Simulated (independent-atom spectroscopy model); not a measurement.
**Electron backscattering and penetration of Pr₂Sn₂O₇**

Material: Pr₂Sn₂O₇, density 6.904 g/cm³ (from a DFT-relaxed cell). Monte Carlo simulation with 6000 electron tracks, free-atom Dirac elastic cross sections and the Joy-Luo stopping power; no straggling, secondaries or channelling.

Beam tilt 70° from the normal.

```csv
beam (keV),backscatter coefficient,mean exit energy / beam energy,depth holding 99 % of tracks (nm),median deposition depth (nm),radius holding 90 % of exits (nm)
5,0.60,0.79,130,29,80
10,0.61,0.82,380,93,220
25,0.63,0.83,1700,430,980
```

Run: 0.90 s of CPU time on 1 thread of Intel(R) Xeon(R) Processor @ 2.60GHz (shared host), peak memory 0.87 GiB.
